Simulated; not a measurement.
Relaxed-ion elastic tensor of BAs (rock salt, space group No. 225) in GPa (Voigt order), PBEsol (plane waves, PAW); density 5.96 g/cm³, 11.94 Å³ per atom.

```
 229  97.1  97.1   0.0   0.0   0.0
97.1   229  97.1   0.0   0.0   0.0
97.1  97.1   229   0.0   0.0   0.0
 0.0   0.0   0.0  60.3   0.0   0.0
 0.0   0.0   0.0   0.0  60.3   0.0
 0.0   0.0   0.0   0.0   0.0  60.3
```

**Question.** Is the crystal mechanically stable?

**Answer.** Yes: the smallest eigenvalue of C is 60.3 GPa.

**Question.** Work out the Voigt, Reuss and Hill averages.

**Answer.** K_V = 141, K_R = 141, K_H = 141; G_V = 62.6, G_R = 62.5, G_H = 62.5 GPa.

**Question.** Give Young's modulus, Poisson's ratio, Pugh's ratio and the universal anisotropy index.

**Answer.** E = 9KG/(3K + G) = 163 GPa; ν = 0.31; K/G = 2.26 (ductile by the Pugh limit of 1.75); A_U = 5G_V/G_R + K_V/K_R − 6 = 0.01.

**Question.** Estimate the sound speeds and the Debye temperature.

**Answer.** v_l = √((K + 4G/3)/ρ) = 6140 m/s, v_t = √(G/ρ) = 3240 m/s, mean 3620 m/s; Θ = (h/k)(3n/4πV)^(1/3) v_m = 472 K.

**Question.** Give the Zener ratio and Young's modulus along [100], [110] and [111].

**Answer.** A = 2C44/(C11 − C12) = 0.91; 1/E = S11 − 2(S11 − S12 − S44/2)Γ with Γ = 0, 1/4, 1/3 gives 171, 161, 158 GPa.

**Question.** Solve the Christoffel equation for the three sound speeds along [100], [110], [111].

**Answer.** Eigenvalues of C_ijkl n_j n_l equal ρv². In km/s, slowest first: [100] 3.18, 3.18, 6.20; [110] 3.18, 3.33, 6.12; [111] 3.28, 3.28, 6.10.

Space group Fm-3m (rock salt). The start of the workflow was typed in or built on a structure type; neither database checked (COD, Materials Project) lists it. It is not the phase usual at ambient conditions (space group No. 216). The PBEsol relaxation kept the symmetry of its start. At this level the phase is dynamically unstable (imaginary phonons). Its formation energy is positive at this level, so the cell may be metastable or incomplete. As this level gives no gap, shear constants depend on the k-mesh and smearing (Fermi–Dirac, 0.1 eV here).

Potentials: the earlier of the program's two PAW sets. The files were generated under PBE; for other functionals the program regenerates the frozen cores, and for LDA and PBEsol the local potential too.
